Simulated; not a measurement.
**Calculated with an electronic-structure code: YbNi$_{2}$, relaxation**

Launch command:

```bash
dft run input.yaml --threads 2 --pin off --max-ram 4096MiB --backend cpu --events-out ev --progress --plain --runs-dir out
```

input.yaml:

```yaml
crystal:
  lattice:
    - [-0.017849, 3.60381, 3.497837]
    - [3.636641, 0.033578, 3.44641]
    - [3.689946, 3.605687, -0.019727]
  atoms:
    - { symbol: Yb, position: [0.000849, 0.98716, 0.949167] }
    - { symbol: Yb, position: [0.219936, 0.249904, 0.273431] }
    - { symbol: Ni, position: [0.589266, 0.639999, 0.668977] }
    - { symbol: Ni, position: [0.103087, 0.639217, 0.640124] }
    - { symbol: Ni, position: [0.618062, 0.634379, 0.089816] }
    - { symbol: Ni, position: [0.612098, 0.131555, 0.657008] }
kpoints:
  mp_grid: { grid: [4, 5, 4], shift: [0.0, 0.0, 0.5] }
magnetization:
  spin_polarized: true
scf:
  occupations: { method: fermi_dirac }
  lower_state_search: "off"
hamiltonian:
  pseudopotentials: { kind: paw }
  xc: pbe
basis:
  ecutwfc: 420
  fft_grid_basis: typed
relax:
  max_steps: 60
  cell: { p_target: 5.0 }
output:
  forces: true
  stress: true
  eigenvalues: true
  bader: false
  populations: true
  elf: true
  write_potential: true
  volumetric_format: npy
  dos:
    e_range: [-12, 8]
    de: 0.05
    projected: { site_lists: { Ni: [Ni], Yb: [Yb] } }
  write_density: true
checkpoint:
  read: saved_state
```

Origin of the cell: a cell with some sites substituted, so it need not be a known compound.

The smearing width isn't typed, so it takes its default of 0.1 eV.

The saved state is a converged single point of the same cell.

Excerpt of the output:

```
Yb: projections on atomic orbitals take those of the free atom [Kr 4d10] 4f14 5s2 5p6 5d0 6s2, of charge +0.00 (hamiltonian.pseudopotentials.projection_atoms); the dataset's partial waves lea […]
Pseudopotentials: kind: paw
Pseudopotential: Yb, paw, valence charge 24, recommended cutoff 420 eV (normal), Yb.paw
Pseudopotential: Ni, paw, valence charge 18, recommended cutoff 420 eV (normal), Ni.paw
Functional definition: PBE
  exchange = pbe_x(kappa = kappa, mu = beta*pi^2/3)
  correlation = pbe_c(beta = beta)
Crystal: 6 atoms, lattice volume = 91.743 Å³
Basis set: ecut = 420 eV, 1811 PW (Γ), exchange–correlation on 72×72×72 points (8 copies of the dense FFT grid, shifted against one another)
Bands: 72, of which v1, the nominal top of the filled ones, is band 60 counted from 1 (59 counted from 0)
Symmetry: 1 space group operations
[… 7 lines left out …]
Initial density: read from a saved state, or passed on in memory by an earlier SCF of this step, an earlier step, the calling program or the single point that the run made first
Functional: x = pbe(κ = 0.804, μ = 0.219515), c = pbe(β = 0.066725)
SCF iter   1: F=—  HF=-50950.099564 eV  Δρ=3.78e-3  dr2=1.53e-2  dr2_m=0.00e0  M=0.000 μB ∫|m|=0.000 μB
SCF iter   2: F=—  HF=-50950.127564 eV  Δρ=1.40e-2  dr2=7.25e-1  dr2_m=0.00e0  M=0.000 μB ∫|m|=0.000 μB  recentre
SCF iter   3: F=—  HF=-50950.103062 eV  Δρ=3.48e-3  dr2=1.29e-2  dr2_m=0.00e0  M=0.000 μB ∫|m|=0.000 μB
SCF iter   4: F=—  HF=-50950.106781 eV  Δρ=2.82e-3  dr2=3.35e-3  dr2_m=0.00e0  M=0.000 μB ∫|m|=0.000 μB
SCF iter   5: F=—  HF=-50950.111537 eV  Δρ=2.35e-3  dr2=1.71e-3  dr2_m=0.00e0  M=0.000 μB ∫|m|=0.000 μB
SCF iter   6: F=—  HF=-50950.120259 eV  Δρ=1.33e-3  dr2=1.39e-3  dr2_m=0.00e0  M=0.000 μB ∫|m|=0.000 μB
[… 8 lines left out …]
SCF iter  15: F=—  HF=-50950.124061 eV  Δρ=5.48e-5  dr2=1.12e-5  dr2_m=0.00e0  M=0.000 μB ∫|m|=0.000 μB
SCF iter  16: F=—  HF=-50950.124061 eV  Δρ=4.05e-5  dr2=5.23e-6  dr2_m=0.00e0  M=0.000 μB ∫|m|=0.000 μB
SCF iter  17: F=—  HF=-50950.124061 eV  Δρ=2.42e-5  dr2=2.03e-6  dr2_m=0.00e0  M=0.000 μB ∫|m|=0.000 μB
SCF iter  18: F=—  HF=-50950.124061 eV  Δρ=3.04e-5  dr2=3.47e-6  dr2_m=0.00e0  M=0.000 μB ∫|m|=0.000 μB
SCF iter  19: F=—  HF=-50950.124061 eV  Δρ=9.95e-6  dr2=3.33e-7  dr2_m=0.00e0  M=0.000 μB ∫|m|=0.000 μB
SCF iter  20: F=-50950.124061 eV  HF=-50950.124061 eV  Δρ=2.69e-6  dr2=1.14e-8  dr2_m=0.00e0  M=0.000 μB ∫|m|=0.000 μB
relax step   1: F+E_penalty+E_count = -50950.124061 eV  Δ(F+E_penalty+E_count) = +0.000e0 eV  max|allowed force component| = 2.424e0 eV/Å  Δτ_max = 0.0000 Å  P = +4.246 GPa  Ω = 91.743 Å³  (2 […]
relax step   2: F+E_penalty+E_count = -50950.740634 eV  Δ(F+E_penalty+E_count) = -6.166e-1 eV  max|allowed force component| = 1.114e0 eV/Å  Δτ_max = 0.1992 Å  P = +4.770 GPa  Ω = 88.935 Å³  e […]
relax step   3: F+E_penalty+E_count = -50950.998599 eV  Δ(F+E_penalty+E_count) = -2.580e-1 eV  max|allowed force component| = 1.937e-2 eV/Å  Δτ_max = 0.1323 Å  P = +4.676 GPa  Ω = 87.674 Å³ […]
relax step   4: F+E_penalty+E_count = -50950.992402 eV  Δ(F+E_penalty+E_count) = +6.197e-3 eV  max|allowed force component| = 4.609e-3 eV/Å  Δτ_max = 0.0035 Å  P = +5.034 GPa  Ω = 87.428 Å³ […]
relax step   5: F+E_penalty+E_count = -50950.993015 eV  Δ(F+E_penalty+E_count) = -6.134e-4 eV  max|allowed force component| = 2.567e-2 eV/Å  Δτ_max = 0.0034 Å  P = +5.002 GPa  Ω = 87.449 Å³ […]
relax step   6: F+E_penalty+E_count = -50950.992827 eV  Δ(F+E_penalty+E_count) = -4.249e-4 eV  max|allowed force component| = 2.075e-3 eV/Å  Δτ_max = 0.0004 Å  P = +5.014 GPa  Ω = 87.441 Å³ […]
relax step   7: F+E_penalty+E_count = -50950.991512 eV  Δ(F+E_penalty+E_count) = +1.315e-3 eV  max|allowed force component| = 2.093e-3 eV/Å  Δτ_max = 0.0000 Å  P = +5.020 GPa  Ω = 87.441 Å³  stress off target by 4.47e-2 GPa […]
SCF 7 converged in 17 iterations: F = -50950.991512 eV  dr2 = 2.59e-11
basis re-selected at this cell: Δ(F+E_penalty+E_count) = +1.315e-3 eV, ΔP = +0.006 GPa vs the last step (what re-selecting the basis moved, of the pressure what is left beyond the Pulay corre […]
SCF converged after 17 iterations
Magnetization: 0.0000 μB (60.0000 up, 60.0000 down)
Absolute magnetization: 0.0000 μB (∫|ρ↑−ρ↓|)
Spin contamination: 0.0000 ħ² per cell (⟨S²⟩ above its minimum at these occupations)
Per-site moments (μB) at R_I (Å): [(0.0, 1.204030), (0.0, 1.204028), (0.0, 1.027248), (0.0, 1.027215), (0.0, 1.027290), (0.0, 1.027215)]
Free energy (F): -50950.991512 eV
Harris-Foulkes:  -50950.991512 eV  (|F-HF|=3.64e-11)
Internal energy: -50950.606018 eV  (E = F + TS)
E sigma→0 (E₀):  -50950.798765 eV
Entropy (-TS):   -0.385494 eV (-64.249 meV/atom)
Fermi energy:    17.978889 eV
--- Per-component energies (eV) ---
  E_band       = -778.451465
  E_kinetic    = 1869.235839
  E_local      = -24291.217656  (includes V_loc(G=0)·N_el)
  E_nonlocal   = 3606.886481
  E_hartree    = 10370.559484
  E_xc         = -677.795898
  E_vxc        = -859.945476  (∫ρ·V_xc dr)
  E_paw        = -21210.826297  (= ΣΔE_a)
  E_vpaw       = -1844.532590  (= ΣTr[D̂ρ^β])
  E_aug_tail   = 0.002369  (compensation charges beyond the density's cutoff)
  E_ewald      = -20617.450341
  E_smearing   = -0.385494  (= −TS)
  Σ components = -50950.991512   (vs F -50950.991512, Δ=0.00e0)
--- Forces (eV/Å), atoms counted from 1 ---
  atom   1  Yb    -0.000038     0.002093    -0.000831
  atom   2  Yb     0.000018    -0.001910     0.000607
  atom   3  Ni     0.000325    -0.000012     0.000055
  atom   4  Ni    -0.000200    -0.000107     0.000179
  atom   5  Ni     0.000133     0.000026    -0.000170
  atom   6  Ni    -0.000238    -0.000090     0.000160
  max |Σ_I F_I| component: 9.13e-9 eV/Å
--- Stress (GPa, compression-positive) ---
        5.001154      -0.007004       0.015208
       -0.007004       5.020233       0.003220
        0.015208       0.003220       5.039363
  P = ⅓ Tr σ = 5.0203 GPa (50.203 kbar)
--- Relaxed structure (6 steps of the walk, 5 accepted, 1 SCFs on fresh bases) ---
  F+E_penalty+E_count = -50950.991512 eV   max|allowed force component| = 2.093e-3 eV/Å   (the final SCF, on the basis selected at the relaxed cell)
  cell:  # Å, volume = 87.4410 Å³
    - [0.002646, 3.521040, 3.522584]
    - [3.525781, 0.000774, 3.524539]
    - [3.525375, 3.522523, 0.001276]
  atoms:
    - { symbol: Yb, position: [-0.017768, 1.005327, 1.004891] }
    - { symbol: Yb, position: [0.232203, 0.255419, 0.254612] }
    - { symbol: Ni, position: [0.607223, 0.630363, 0.629746] }
    - { symbol: Ni, position: [0.107212, 0.630369, 0.629761] }
    - { symbol: Ni, position: [0.607219, 0.630368, 0.129750] }
    - { symbol: Ni, position: [0.607209, 0.130367, 0.629763] }
--- Löwdin populations: 6 sites ---
  site symbol       q [e]    m [muB]
     0     Yb     24.5883     0.0000
     1     Yb     24.5883     0.0000
     2     Ni     17.5431     0.0000
     3     Ni     17.5430     0.0000
     4     Ni     17.5377     0.0000
     5     Ni     17.5432     0.0000
  spilling = 0.005470 (of n_electrons = 120.000000)
```

Before:

Space group P1 (No. 1); the run's cell has a = 5.022 Å, b = 5.010 Å, c = 5.159 Å, α = 58.59°, β = 60.24°, γ = 61.23°. Shortest distances: Ni–Ni 2.23 Å, Ni–Yb 2.65 Å, Yb–Yb 2.81 Å.

The relaxed structure.

Space group Fd-3m (No. 227); the run's cell has a = 4.981 Å, b = 4.985 Å, c = 4.984 Å, α = 59.96°, β = 59.98°, γ = 59.97°. Shortest distances: Ni–Ni 2.49 Å, Ni–Yb 2.92 Å, Yb–Yb 3.05 Å.

```yaml
Enthalpy_lowered_by: 166.9 meV/atom
Volume_change: -4.69 %
Final_pressure: 5.02 GPa
Relaxation_steps_listed: 7
Gap_on_the_mesh: none (metal)
```

Caveats: f shells without a U or exact exchange are poorly placed; no moments, though an odd count or open d shells may carry them; no spin-orbit coupling, though heavy elements are present; spin is on but no moment was typed; the k mesh is coarse if the cell is a metal.

The run took 5 min on 2 threads of Arm Neoverse V1, with other jobs on the host, peak memory 0.61 GiB, from a saved density.
